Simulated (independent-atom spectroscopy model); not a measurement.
Simulated for a thin foil from relativistic binary-encounter-Bethe cross sections with tabulated yields, Coster-Kronig feeding and branching; no absorption or detector response. Only a fixed set of main lines is modelled (Kα, Kβ; from Sc Lℓ, Lη, Lα, Lβ1-4,6,15, Lγ1-3; from Gd Mα and Mβ, which are rough), and Siegbahn partners within 80 eV are merged at their weighted mean. Lines under 0.5 % are left out. Conditions: 200 keV beam, spectrum up to 20 keV.

**Question.** Which composition gives this spectrum?

```
energy (keV)  relative intensity
       1.582                 3.4
       1.649                 1.3
       1.806                84.6
       1.872                36.3
       1.943                 5.0
       2.196                0.64
       2.422               100.0
       2.525                51.0
       9.419                 3.2
      10.731                 6.1
      10.839                53.7
      11.712                0.56
      12.480                0.79
      12.691                 2.7
      12.976                11.6
      13.024                20.5
      13.211                 2.9
      14.142                49.5
      15.248                 4.2
      15.582                0.69
      15.709                0.81
      15.832                 7.8
      16.085                 1.0
```

In this model the signal per atom, relative to the largest, is 0.635 for the peak at 1.806, 1.00 for the peak at 2.422.

A. Sr₄Bi₃
B. Sr₂Bi₃
C. Sr₂Bi
D. SrBi₃

**Answer.** A. Assignments: 1.582 Sr Lℓ, 1.649 Sr Lη, 1.806 Sr Lα1,2, 1.872 Sr Lβ1, 1.943 Sr Lβ3,4, 2.196 Sr Lγ2,3, 2.422 Bi Mα1,2, 2.525 Bi Mβ, 9.419 Bi Lℓ, 10.731 Bi Lα2, 10.839 Bi Lα1, 11.712 Bi Lη, 12.480 Bi Lβ6, 12.691 Bi Lβ4, 12.976 Bi Lβ2,15, 13.024 Bi Lβ1, 13.211 Bi Lβ3, 14.142 Sr Kα1,2, 15.248 Bi Lγ1, 15.582 Bi Lγ2, 15.709 Bi Lγ3, 15.832 Sr Kβ1,3, 16.085 Sr Kβ2. Intensity over signal per atom gives Sr 84.6/0.635 ≈ 130, Bi 100.0/1.00 ≈ 100, in the ratio 4 : 3.
